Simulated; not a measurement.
Level of theory: DFT PBE, scalar-relativistic, plane waves, PAW. All cells share a 420 eV cutoff and Γ-centred k meshes spaced about 0.3 Å⁻¹ or finer (0.25 for metals, 2π included). No spin polarisation in the final relaxations.

All energies are static (0 K, no zero-point motion). All come from trial cells, and lower structures may exist.

Task: Order these relaxed structures of Sc2Te by energy, lowest first, with the energy over the lowest of them.
A.

```xyz
6
Lattice="3.7961 0.0000 0.0000 0.0000 3.7961 0.0000 0.0000 0.0000 9.8125" Properties=species:S:1:pos:R:3 pbc="T T T"
Sc    0.0000    0.0000    8.1317
Sc    0.0000    0.0000    1.6808
Sc    0.0000    0.0000    4.9063
Sc    1.8981    1.8981    0.0000
Te    1.8981    1.8981    3.0913
Te    1.8981    1.8981    6.7212
```

B.

```xyz
3
Lattice="-1.8594 1.8594 4.9970 1.8594 -1.8594 4.9970 1.8594 1.8594 -4.9970" Properties=species:S:1:pos:R:3 pbc="T T T"
Sc    0.0000    0.0000    3.3675
Sc    0.0000    0.0000    6.6264
Te    0.0000    0.0000    0.0000
```

C.

```xyz
12
Lattice="7.6704 0.0000 0.0000 0.0000 3.8989 0.0000 0.0000 0.0000 9.3318" Properties=species:S:1:pos:R:3 pbc="T T T"
Sc    2.8052    0.9747    4.0736
Sc    1.0300    2.9242    8.7394
Sc    6.6404    0.9747    0.5923
Sc    4.8652    2.9242    5.2582
Sc    4.1327    2.9242    1.5051
Sc    0.2975    2.9242    3.1608
Sc    3.5377    0.9747    7.8267
Sc    7.3729    0.9747    6.1710
Te    1.8779    0.9747    1.3616
Te    1.9573    2.9242    6.0275
Te    5.7130    0.9747    3.3043
Te    5.7925    2.9242    7.9702
```

D.

```xyz
9
Lattice="7.8028 0.0000 0.0000 -3.9014 6.7574 0.0000 0.0000 0.0000 3.9171" Properties=species:S:1:pos:R:3 pbc="T T T"
Sc    2.0278    0.0000    0.0000
Sc    2.8875    5.0013    0.0000
Sc   -1.0139    1.7561    0.0000
Sc    4.6777    0.0000    1.9585
Sc    1.5625    2.7064    1.9585
Sc   -2.3389    4.0510    1.9585
Te    0.0000    4.5049    0.0000
Te    3.9014    2.2525    0.0000
Te    0.0000    0.0000    1.9585
```

Result: D (0 meV/atom), C (34 meV/atom), B (80 meV/atom), A (95 meV/atom). Forms: D Fe2P type, P-62m; C Pnma; B MoSi2 (C11b) type, I4/mmm; A P4/mmm. Counting Te atoms around Sc (those within 1.25 times the shortest such distance or 1.15 times the sum of covalent radii; a slash parts the counts of unlike sites): D has Sc 4/5; C has Sc 4/5; B has Sc 5; A has Sc 2/4/8.

These runs have no spin–orbit coupling, which can matter for Te. With atoms moved at random, P-62m came back. Without a clear test, and held by symmetry: Pnma, I4/mmm and P4/mmm. Some types were kept out of the candidates beforehand, so the set may lack a known form.

Run times: 8 of the runs behind this (PBE cell relaxation; inputs of 3 to 12 atoms) took 2.2 to 14 min of wall time each (median 3.5 min), on one thread of Intel Xeon at 2.5 GHz (Skylake/Cascade Lake). Launch command: `dft run input.yaml --threads 1 --pin off --max-ram 2560MiB --backend cpu --events-out ev --progress --plain --runs-dir out`. The hosts were shared with other jobs. The program was a development build.
